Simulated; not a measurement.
## Energy ranking of ZnCdO structures

Theory: DFT PBE, scalar-relativistic, plane waves, PAW. Settings: cutoff 420 eV, Γ-centred meshes spaced at most about 0.3 Å⁻¹, and about 0.25 Å⁻¹ or finer for metals (2π included), Gaussian smearing. No spin polarisation.

The zero of energy is the elements' standard structures at the same level (O₂ as a molecule); no fitted shifts are applied.

These are static total energies at zero pressure. Larger cells and other orderings weren't all tried, so the list isn't exhaustive. No dispersion correction is applied, so the spacing and binding between layers, chains or molecules are poorly described (P-6m2 at 19.7 Å³/atom), and this can change margins and order among such cells.

Invented guesses were relaxed alike, and ends that match in structure were merged. ΔE counts from the first row. Coordination counts O atoms around Cd and Zn (those within 1.25 times the shortest such distance or 1.15 times the sum of covalent radii; the shortest distance is added where it is long for a bond). The ends were matched against large subsets of the Crystallography Open Database and the Materials Project, so a missing match doesn't prove that a structure is unreported.

| # | reached from | type and space group | atoms | Å³/atom | coordination | ΔE (meV/atom) | gap on mesh (eV) | in databases |
| --- | --- | --- | --- | --- | --- | --- | --- | --- |
| 1 | a relaxed cell, shaken at random and relaxed again | Pmn2_1 (No. 31) | 6 | 16.0 | Zn 3, Cd 1 | 0 | 0.00 | no match |
| 2 | YHSe type (P-6m2) | P-6m2 (No. 187) | 3 | 19.7 | Zn 3, Cd 6 from 3.7 Å | 78 | 0.00 | no match |
| 3 | RbMnSb type (P4/nmm) | P4/nmm (No. 129) | 6 | 15.2 | Zn 4 from 3.3 Å, Cd 5 | 356 | 0.00 | no match |
| 4 | CaNiN type (P4_2/mmc) | P4_2/mmc (No. 131) | 6 | 21.9 | Zn 2, Cd 4 from 3.2 Å | 428 | 0.00 | no match |
| 5 | SrAlSi type (P-6m2) | P-6m2 (No. 187) | 3 | 20.0 | Zn 6 from 3.3 Å, Cd 3 | 533 | 0.00 | no match |
| 6 | random cell | P6/mmm (No. 191) | 6 | 19.0 | Zn 6 from 2.9 Å, Cd 6 from 3.5 Å | 1034 | 0.00 | no match |
| 7 | CeSiNi type (P-6m2) | P-6m2 (No. 187) | 3 | 16.6 | Zn 6 from 2.9 Å, Cd 6 from 2.9 Å | 1197 | 0.00 | no match |

The lowest: Space group Pmn2_1 (No. 31), orthorhombic, a = 3.161 Å, b = 5.598 Å, c = 5.440 Å. Around Zn lie 3 O at 1.97–2.00 Å and 2 Cd at 2.91 Å; Cd has 1 O at 2.30 Å, 2 Zn at 2.91 Å and 6 Cd at 3.16–3.17 Å; O has 3 Zn at 1.97–2.00 Å and 1 Cd at 2.30 Å. Its energy over the elements is −0.79 eV/atom. Whether it is stable depends on the other phases of the system, which aren't compared here. An observed structure of this formula, if there is one, may be missing.

```cif
data_structure
_symmetry_space_group_name_H-M 'P 1'
_symmetry_Int_Tables_number 1
_cell_length_a 3.1606
_cell_length_b 5.5981
_cell_length_c 5.4400
_cell_angle_alpha 90.000
_cell_angle_beta 90.000
_cell_angle_gamma 90.000
_cell_volume 96.25
loop_
_atom_site_label
_atom_site_type_symbol
_atom_site_fract_x
_atom_site_fract_y
_atom_site_fract_z
_atom_site_occupancy
Zn1 Zn 0.50000 0.60078 0.89482 1
Zn2 Zn 0.00000 0.39922 0.39482 1
Cd1 Cd 0.00000 0.03570 0.84575 1
Cd2 Cd 0.50000 0.96430 0.34575 1
O1 O 0.00000 0.43775 0.75954 1
O2 O 0.50000 0.56225 0.25954 1
```

The second: Space group P-6m2 (No. 187), hexagonal, a = 3.269 Å, c = 6.374 Å. Around Zn lie 3 O at 1.89 Å, 6 Zn at 3.27 Å and 6 Cd at 3.70 Å; around Cd lie 6 Cd at 3.27 Å, 6 Zn at 3.70 Å and 6 O at 3.70 Å; O is surrounded by 3 Zn at 1.89 Å, 6 O at 3.27 Å and 6 Cd at 3.70 Å. Counting O atoms around Cd and Zn, the first has Zn 3, Cd 1 and the second has Zn 3, Cd 6 from 3.7 Å. Shaken at random and relaxed again, row 2 falls into row 1, 78 meV/atom lower, so it is a saddle point or a shallow minimum. Cells without such a test can be saddle points. Some candidate types were left out of the draw beforehand, so a known form may be missing.
